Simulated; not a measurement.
Input:

CuI:
Space group P6₃mc (No. 186); a = 4.187 Å, b = 4.187 Å, c = 6.898 Å, α = 90.00°, β = 90.00°, γ = 120.00°

```json
[
 {"atom": "Cu", "site": "2b", "symmetry": "3m.", "x": "0.3333", "y": "0.6667", "z": "0.3737"},
 {"atom": "I", "site": "2b", "symmetry": "3m.", "x": "0.3333", "y": "0.6667", "z": "0.0013"}
]
```

This is the PBEsol-relaxed structure.

Task: All from DFT-PBEsol with PAW potentials, unless another level is named. Predict the Born charges (a third of the trace).

Result: Cu +0.95, I -0.95 e.

Task: And the electronic dielectric constant ε∞ (DFPT)?

Result: 6.50 (xx = yy), 6.66 (zz).

Space group P6_3mc (wurtzite). The workflow started from a Materials Project entry (that database holds measured and hypothetical structures alike); the Crystallography Open Database files this formula in space group No. 186, but the cells were not matched. It is not the phase usual at ambient conditions (space group No. 216). The PBEsol relaxation kept the symmetry of its start; its stability against distortions is not shown here. The run is not spin-polarised. Scalar-relativistic: spin–orbit coupling is off unless named, which matters more the heavier the elements.

Potentials: the later of the program's two PAW sets.
